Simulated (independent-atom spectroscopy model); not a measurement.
## La₃RuO₇: microprobe k-ratios

Material: La₃RuO₇, density 6.6 g/cm³ (from a DFT-relaxed cell). Simulated microprobe data: single-scattering Monte Carlo (8000 tracks, Dirac elastic cross sections, Joy-Luo stopping), k-ratios against notional pure-element standards, absorption on the way out, no fluorescence or Coster-Kronig feeding. H to Be give no line. Absorption of lines under 1 keV comes from tables that are poor there, so their k-ratios are uncertain by tens of per cent; lines near an edge of the matrix are ill-defined too.

Beam 10 keV at normal incidence, take-off angle 40°.

```csv
line,mass share (%),k-ratio,k / mass fraction,escaping fraction,mean depth (nm)
La Lα,66.2,0.578,0.87,0.97,96
Ru Lα,16.0,0.149,0.93,0.88,120
O Kα,17.8,0.139,0.78,0.46,150
```

Run: 0.49 s of CPU time on 1 thread of Intel(R) Xeon(R) Processor @ 2.60GHz (shared host), peak memory 0.87 GiB. The time includes the standards where they had not yet been cached.
